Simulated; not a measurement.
The following input was run with an electronic-structure code.

```yaml
crystal:
  lattice:
    - [7.7316354258, 0.0, 0.0]
    - [-3.8658177129, 6.6957926915, 0.0]
    - [0.0, 0.0, 3.84818603]
  atoms:
    - { symbol: Sc, position: [0.23631497, 0.0, 0.5] }
    - { symbol: Sc, position: [0.76368503, 0.76368503, 0.5] }
    - { symbol: Sc, position: [0.0, 0.23631497, 0.5] }
    - { symbol: Sc, position: [0.61003693, 0.0, 0.0] }
    - { symbol: Sc, position: [0.38996307, 0.38996307, 0.0] }
    - { symbol: Sc, position: [0.0, 0.61003693, 0.0] }
    - { symbol: Fe, position: [0.0, 0.0, 0.0], spin: 1.39 }
    - { symbol: Te, position: [0.33333333, 0.66666667, 0.5] }
    - { symbol: Te, position: [0.66666667, 0.33333333, 0.5] }
basis:
  ecutwfc: 420
kpoints:
  mp_grid: { grid: [6, 6, 10] }
hamiltonian:
  xc: pbe
scf:
  occupations: { method: gaussian, width: 0.1 }
output:
  forces: true
  stress: true
  eigenvalues: true
  populations: true
  write_density: true
  write_potential: true
  elf: true
  volumetric_format: npy
magnetization:
  spin_polarized: true
relax:
  adjacent_minimum: "off"
  f_tol: 0.005
  max_steps: 80
  cell: { stress_tol: 0.05 }
```

Command:
```bash
dft run input.yaml --threads 2 --pin off --max-ram 5120MiB --backend cpu --events-out ev --progress --plain --runs-dir out
```

Theory: DFT PBE, scalar-relativistic, plane waves, PAW.

Abridged output (final results; tables in files aren't shown):

```
the starting moments were not kept: the SCF closed with an absolute magnetisation of 8.9e-4 μB, where they sum to 1.39 μB in size (1 site). That is at most 0.1 of that sum.
SCF 6 converged in 9 iterations: F = -31260.906907 eV  dr2 = 7.40e-11
SCF converged after 9 iterations
Magnetization: 0.0004 μB (57.0002 up, 56.9998 down)
Absolute magnetization: 0.0009 μB (∫|ρ↑−ρ↓|, with the PAW one-centre terms)
Spin contamination: 0.0000 ħ² per cell (⟨S²⟩ above its minimum at these occupations)
Per-site moments (μB) at R_I (Å): [(-3.13400549e-5, 1.07837479), (-3.13400549e-5, 1.07837479), (-3.13400549e-5, 1.07837479), (-4.18523612e-6, 1.22242348), (-4.18523612e-6, 1.22242348), (-4.18523612e-6, 1.22242348), (0.00054327, 1.07837479), (5.09467854e-7, 1.25273304), (5.09467854e-7, 1.25273304)]
Free energy (F): -31260.906907 eV
Harris-Foulkes:  -31260.906907 eV  (|F-HF|=7.64e-11)
Internal energy: -31260.856826 eV  (E = F + TS)
E sigma→0 (E₀):  -31260.881867 eV
Entropy (-TS):   -0.050080 eV (-5.564 meV/atom)
Fermi energy:    11.995220 eV
--- Per-component energies (eV) ---
  E_band       = -1614.734947
  E_kinetic    = 2290.621668
  E_local      = -10014.256610  (includes V_loc(G=0)·N_el)
  E_nonlocal   = 96.144243
  E_hartree    = 4458.506359
  E_xc         = -997.841319
  E_vxc        = -1142.588122  (∫ρ·V_xc dr)
  E_paw        = -16427.227233  (= ΣΔE_a)
  E_vpaw       = -1761.669888  (= ΣTr[D̂ρ^β])
  E_aug_tail   = 0.000527  (compensation charges beyond the density's cutoff)
  E_ewald      = -10666.804462
  E_smearing   = -0.050080  (= −TS)
--- Forces (eV/Å), atoms counted from 1 ---
  atom   1  Sc     0.00337324     0.00000000     0.00000000
  atom   2  Sc    -0.00168662    -0.00292132     0.00000000
  atom   3  Sc    -0.00168662     0.00292132     0.00000000
  atom   4  Sc    -0.00030868     0.00000000     0.00000000
  atom   5  Sc     0.00015434     0.00026733     0.00000000
  atom   6  Sc     0.00015434    -0.00026733     0.00000000
  atom   7  Fe     0.00000000     0.00000000     0.00000000
  atom   8  Te     0.00000000     0.00000000     0.00000000
  atom   9  Te     0.00000000     0.00000000     0.00000000
--- Stress (GPa, compression-positive) ---
        0.010932       0.000000       0.000000
        0.000000       0.010932       0.000000
        0.000000       0.000000       0.022115
  P = ⅓ Tr σ = 0.0147 GPa (0.147 kbar)
--- Band table (eV; the first three rows and the last of 84) ---
  k-point 0 ↑: bands = ["-74.4364", "-40.5741", "-40.4961", "-40.4961", "-37.8353", "-37.8327", "-37.8327", "-37.2666", "-37.2390", "-37.2390", "-25.7034", "-25.7034", "-25.7026", "-25.7026", "-25.6847", "-25.6847", "-25.6843", "-25.6843", "-25.6796", "-25.6793", "-16.5754", "-16.5392", "-16.5392", "-16.4777", "-16.4642", "-16.4642", "-16.4252", "-16.4252", "-16.4152", "-16.0613", "-15.9829", "-15.9829", "-15.8819", "-15.8449", "-15.8396", "-15.8396", "-15.8322", "-15.8322", "-0.8250", "-0.3328", "6.5315", "6.5315", "7.6101", "7.6101", "7.7220", "9.5682", "9.7908", "10.0724", "10.2977", "10.2977", "10.4970", "10.4970", "10.6841", "10.6841", "10.9123", "12.2098", "12.2098", "12.8367", "12.898 ...
  k-point 1 ↑: bands = ["-74.4364", "-40.5746", "-40.4959", "-40.4959", "-37.8349", "-37.8324", "-37.8324", "-37.2661", "-37.2390", "-37.2390", "-25.7034", "-25.7034", "-25.7026", "-25.7026", "-25.6848", "-25.6848", "-25.6845", "-25.6845", "-25.6788", "-25.6785", "-16.5731", "-16.5390", "-16.5390", "-16.4823", "-16.4723", "-16.4723", "-16.4229", "-16.4229", "-16.4141", "-16.0613", "-15.9816", "-15.9816", "-15.8831", "-15.8502", "-15.8404", "-15.8404", "-15.8345", "-15.8345", "-0.7611", "-0.2931", "6.6078", "6.6078", "7.6438", "7.6438", "7.8082", "9.2378", "9.2861", "10.0161", "10.3074", "10.3074", "10.5004", "10.5004", "10.7704", "10.7704", "11.0908", "12.1073", "12.1073", "12.7357", "12.790 ...
  k-point 2 ↑: bands = ["-74.4364", "-40.5760", "-40.4955", "-40.4955", "-37.8338", "-37.8317", "-37.8317", "-37.2645", "-37.2389", "-37.2389", "-25.7033", "-25.7033", "-25.7026", "-25.7026", "-25.6853", "-25.6853", "-25.6851", "-25.6851", "-25.6767", "-25.6765", "-16.5668", "-16.5384", "-16.5384", "-16.4939", "-16.4920", "-16.4920", "-16.4180", "-16.4180", "-16.4116", "-16.0614", "-15.9783", "-15.9783", "-15.8862", "-15.8641", "-15.8435", "-15.8435", "-15.8392", "-15.8392", "-0.5833", "-0.1843", "6.8160", "6.8160", "7.7394", "7.7394", "7.8574", "8.4341", "8.4924", "10.1807", "10.3218", "10.3218", "10.4931", "10.4931", "11.0330", "11.0330", "11.2274", "11.8971", "11.8971", "12.4970", "12.497 ...
  k-point 41 ↓: bands = ["-74.4357", "-40.5790", "-40.4939", "-40.4939", "-37.8303", "-37.8303", "-37.8298", "-37.2605", "-37.2386", "-37.2386", "-25.7033", "-25.7029", "-25.7029", "-25.7025", "-25.6869", "-25.6865", "-25.6865", "-25.6862", "-25.6713", "-25.6713", "-16.5463", "-16.5463", "-16.5420", "-16.5420", "-16.5283", "-16.5179", "-16.4258", "-16.3993", "-16.3993", "-16.0571", "-15.9800", "-15.9800", "-15.8926", "-15.8829", "-15.8656", "-15.8656", "-15.8409", "-15.8409", "0.0646", "0.0646", "6.4560", "6.4560", "7.1736", "7.7578", "7.7578", "8.2421", "9.3799", "10.3812", "10.3812", "10.4626", "10.6285", "10.6285", "10.6839", "11.2186", "11.2186", "11.6638", "11.9306", "11.9349", "12.0485 ...
--- Relaxed structure (5 steps of the walk, 5 accepted, 1 SCFs on fresh bases) ---
  F+E_penalty+E_count = -31260.90690670 eV   max|allowed force component| = 3.373e-3 eV/Å   (the final SCF, on the basis selected at the relaxed cell)
  cell:  # Å, volume = 196.0059 Å³
    - [7.72007263, 0.0, 0.0]
    - [-3.86003631, 6.68577901, 0.0]
    - [0.0, 0.0, 3.79748180]
  atoms:
    - { symbol: Sc, position: [0.23276387, 0.0, 0.5] }
    - { symbol: Sc, position: [0.76723612, 0.76723612, 0.5] }
    - { symbol: Sc, position: [0.0, 0.23276387, 0.5] }
    - { symbol: Sc, position: [0.61613691, 0.0, 0.0] }
    - { symbol: Sc, position: [0.38386308, 0.38386308, 0.0] }
    - { symbol: Sc, position: [0.0, 0.61613691, 0.0] }
    - { symbol: Fe, position: [0.0, 0.0, 0.0] }
    - { symbol: Te, position: [0.33333333, 0.66666666, 0.5] }
    - { symbol: Te, position: [0.66666666, 0.33333333, 0.5] }
--- Löwdin populations: 9 sites ---
  site symbol q [e]    m [muB]
     0     Sc     10.7589    -0.0001
     1     Sc     10.7589    -0.0001
     2     Sc     10.7589    -0.0001
     3     Sc     10.7171     0.0000
     4     Sc     10.7171     0.0000
     5     Sc     10.7171     0.0000
     6     Fe     16.0274     0.0006
     7     Te     16.2337     0.0000
     8     Te     16.2337     0.0000
  spilling = 0.009450 (of n_electrons = 114.000000)
```

The relaxation met its thresholds.

Time: 15 min on 2 threads of Arm Neoverse V2, with other jobs on the host, peak memory 1.1 GiB.

Spin-orbit coupling is left out, which matters for the bands of heavy elements. 